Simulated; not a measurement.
## ZrO$_{2}$, first-principles data

ZrO$_{2}$:
```xyz
12
Lattice="5.2569 0.0000 0.0000 0.0000 5.0501 0.0000 0.0000 0.0000 5.0706" Properties=species:S:1:pos:R:3 pbc="T T T"
Zr     0.1644     3.7008     3.7894
Zr     5.0925     1.3492     1.2541
Zr     2.4640     3.7008     1.2541
Zr     2.7928     1.3492     3.7894
O      1.2188     2.3326     2.5357
O      4.0381     2.7175     0.0004
O      1.4096     2.3326     0.0004
O      3.8473     2.7175     2.5357
O      1.9300     4.6968     3.0860
O      3.3269     0.3533     0.5507
O      0.6984     4.6968     0.5507
O      4.5585     0.3533     3.0860
```

Space group Pca2_1 (No. 29); conventional cell a = 5.257 Å, b = 5.050 Å, c = 5.071 Å, α = β = γ = 90.00°.

Method: plane-wave PAW PBEsol. Geometry: relaxed at this level of theory. Other levels are named where they apply.

Cell and energy:

* **Volume per atom**: 11.22 Å³
* **Density**: 6.08 g/cm³
* **Formation energy from the elements (no fitted shifts)**: -3456 meV/atom

Electronic structure:

- Band gap: 3.86 eV (indirect)
- Valence-band maximum: at Γ
- Conduction-band minimum: off the standard path, at k = (0.255, 0.417, 0.375) in fractions of the reciprocal vectors
- Smallest direct gap on the standard path: 3.98 eV
- Electron effective mass: 1.2, 2.1, 3.3 mₑ (principal values)
- Hole effective mass: 1.0 along x, 1.9 along z (mₑ)
- HSE06 gap on the PBEsol cell: 5.54 eV
- Gap with spin–orbit coupling: 3.85 eV

Mechanics:

- Elastic constants (relaxed ions, GPa): C11 = 368, C22 = 376, C33 = 363, C12 = 147, C13 = 112, C23 = 125, C44 = 82.0, C55 = 85.1, C66 = 121
- Mechanical stability: stable (all eigenvalues of C positive)
- Hill bulk and shear moduli: 208 and 104 GPa
- Young's modulus: 268 GPa
- Poisson's ratio: 0.29
- Debye temperature from the elastic constants: 614 K
- Piezoelectric stress constants (proper, relaxed ions, C/m²): e15 = 0.26, e24 = -0.78, e31 = e33 = 1.57, e32 = 1.81

Dielectric response:

- Electronic dielectric constant ε∞ (DFPT): 5.41 (xx), 5.73 (yy), 5.42 (zz)
- Static dielectric constant ε0 (ions relaxed, cell fixed): 22.7 (xx), 29.0 (yy), 27.4 (zz)
- Born charges (a third of the trace): Zr +5.40, O -2.75 to -2.66 e

Phonons:

- Highest zone-centre frequency (without LO–TO term) = 711 cm⁻¹
- Zone-centre stability = no imaginary mode at Γ

The cell was relaxed with PBEsol under the symmetry of its start. The run is not spin-polarised. Signs of piezoelectric constants follow the polarity of the cell as given. The references are the lowest solids computed at this level, not always the standard phases (solids in place of the gases). Scalar-relativistic: spin–orbit coupling is off unless named, which matters more the heavier the elements.

Potentials: the earlier of the program's two PAW sets. The files were generated under PBE; for other functionals the program regenerates the frozen cores, and for LDA and PBEsol the local potential too.
